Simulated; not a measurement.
Given:

ZnO:
```cif
data_O2Zn2
_chemical_formula_sum 'Zn2 O2'
_space_group_name_H-M_alt 'P4/nmm :1'
_space_group_IT_number 129
_space_group_name_Hall 'P 4ab 2ab -1ab'
_cell_length_a 3.97448
_cell_length_b 3.97448
_cell_length_c 3.41494
_cell_angle_alpha 90.000
_cell_angle_beta 90.000
_cell_angle_gamma 90.000
loop_
_space_group_symop_operation_xyz
  'x, y, z'
  '-y+1/2, x+1/2, z'
  '-x, -y, z'
  'y+1/2, -x+1/2, z'
  'x+1/2, -y+1/2, -z'
  '-y, -x, -z'
  '-x+1/2, y+1/2, -z'
  'y, x, -z'
  '-x+1/2, -y+1/2, -z'
  'y, -x, -z'
  'x+1/2, y+1/2, -z'
  '-y, x, -z'
  '-x, y, z'
  'y+1/2, x+1/2, z'
  'x, -y, z'
  '-y+1/2, -x+1/2, z'
loop_
_atom_site_label
_atom_site_type_symbol
_atom_site_symmetry_multiplicity
_atom_site_Wyckoff_symbol
_atom_site_fract_x
_atom_site_fract_y
_atom_site_fract_z
_atom_site_occupancy
Zn1 Zn 2 c 0.50000 0.00000 0.08594 1
O1 O 2 a 0.00000 0.00000 0.00000 1
```

This is the PBE+D3(BJ)-relaxed structure.

Task: All from the unnamed program at the PBE+D3(BJ) level (PAW), unless another level is named. Predict the electronic character.

Result: metallic (no gap).

Task: Next, the formation energy from the elements (no fitted shifts)?

Result: -0.97 eV/atom.

The cell is a constructed one: a structure type filled with these elements; neither database checked (COD, Materials Project) lists it. It is not the phase usual at ambient conditions (space group No. 186). The cell was relaxed with PBE+D3(BJ) under the symmetry of its start; whether a distortion lowers the energy is not shown. The references are the lowest solids computed at this level, not always the standard phases (solids in place of the gases).

Potentials: the earlier of the program's two PAW sets.
